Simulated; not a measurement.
P₂W: computed property card

P$_{2}$W:
Space group C2/m (No. 12); a = 8.457 Å, b = 3.148 Å, c = 7.450 Å, α = 90.00°, β = 119.23°, γ = 90.00°

```tsv
atom	site	symmetry	x	y	z
P	4i	m	0.1386	0.0000	0.0246
P	4i	m	0.3987	0.0000	0.6006
W	4i	m	0.1576	0.0000	0.7062
```
(The calculation used a cell of 6 atoms; values per cell refer to that cell.)

Space group C2/m (No. 12); conventional cell a = 8.4570 Å, b = 3.1478 Å, c = 7.4501 Å, α = γ = 90.00°, β = 119.23°.

Method: PBEsol in a plane-wave PAW code. Structure relaxed to zero pressure with the same functional. Other levels are named where they apply.

**Cell and energy**

```json
{
  "volume_per_atom": "14.42 Å³",
  "density": "9.43 g/cm³",
  "Formation energy from the elements (no fitted shifts)": "-0.48 eV/atom"
}
```

**Electronic structure**

```json
{
 "electronic_character": "metallic (no gap)",
 "Density of states at the Fermi level": "0.24 states/eV per atom (mean over ±0.08 eV)",
 "Gap with spin–orbit coupling": "none (metallic)"
}
```

**Mechanics**

```json
{
  "Bulk modulus (Birch–Murnaghan fit)": "203 GPa",
  "Pressure derivative B′": "4.5"
}
```

**Phonons**

```json
{
  "highest_zone_centre_frequency": "489 cm⁻¹",
  "zone_centre_stability": "no imaginary mode at Γ"
}
```

The workflow started from a Materials Project entry (that database holds measured and hypothetical structures alike); the Crystallography Open Database files this formula in space group No. 12, but the cells were not matched. Whether it is the stable phase at ambient conditions was not checked. The cell was relaxed with PBEsol under the symmetry of its start. No spin polarisation was allowed. As this level gives no gap, phonon frequencies hold no LO–TO term and depend on the k-mesh and smearing (Fermi–Dirac, 0.1 eV here). The references are the lowest solids computed at this level, not always the standard phases. Scalar-relativistic: spin–orbit coupling is off unless named, which matters more the heavier the elements.

Potentials: the earlier of the program's two PAW sets. The files were generated under PBE; for other functionals the program regenerates the frozen cores, and for LDA and PBEsol the local potential too.
